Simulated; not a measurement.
# DyTe and its competing phases

The calculation used DFT PBE, scalar-relativistic, plane waves, PAW, and for the lanthanide a 4f-in-core norm-conserving potential. No spin polarisation.

Energies over the elements count from the elements' standard structures at the same level, with no fitted energy shifts.

Temperature and zero-point effects are left out. The k mesh leaves some 4 meV/atom of noise in the energy of each metallic cell. These runs have no spin–orbit coupling, which can matter for Te. In Fm-3m an odd number of valence electrons (the lanthanide is held trivalent, its 4f shell in the core) allows no gap without spin; another valence of the lanthanide, a larger cell or a magnetic state could open one. The reference form of Te is held partly by dispersion forces, which this level lacks.

The competitors are the elements and 4 reference phases of this chemical system (from databases or known types: Dy2Te, Dy2Te3, DyTe, DyTe3), relaxed at the same level; other known phases may be missing.

The candidate was reached from: CrSe type (P6_3/mmc).

```cif
data_structure
_symmetry_space_group_name_H-M 'P6_3/mmc'
_symmetry_Int_Tables_number 194
_cell_length_a 4.2134
_cell_length_b 4.2134
_cell_length_c 7.6386
_cell_angle_alpha 90.000
_cell_angle_beta 90.000
_cell_angle_gamma 120.000
_cell_volume 117.44
loop_
_atom_site_label
_atom_site_type_symbol
_atom_site_symmetry_multiplicity
_atom_site_Wyckoff_symbol
_atom_site_fract_x
_atom_site_fract_y
_atom_site_fract_z
_atom_site_occupancy
Dy1 Dy 2 a 0.00000 0.00000 0.00000 1
Te1 Te 2 c 0.33333 0.66667 0.25000 1
```

Question: Where does it stand against these competitors?

Answer: Stable against them. Its formation energy is -1.302 eV/atom. The lowest competing phase at this composition is this:

| phase | space group | source | share of atoms | ΔE_f (eV/atom) |
| --- | --- | --- | --- | --- |
| DyTe | Fm-3m (No. 225) | COD | 1.0000 | -1.282 |

The candidate lies 20 meV/atom below this phase. The candidate matches no cell in the subsets of the Crystallography Open Database and the Materials Project at hand. So it is stable against the phases compared, though an unlisted phase or errors of the functional could undo that. Phonons aren't part of this comparison. It has the nickel arsenide type.

The lanthanide is trivalent by construction, without f bands, f moments or other valences. The reference runs of the other elements, and any phases without the lanthanide, used 420 eV, which shifts energies against them by under 10 meV/atom. The lanthanide's reference is the lowest of its hcp, dhcp and fcc cells.
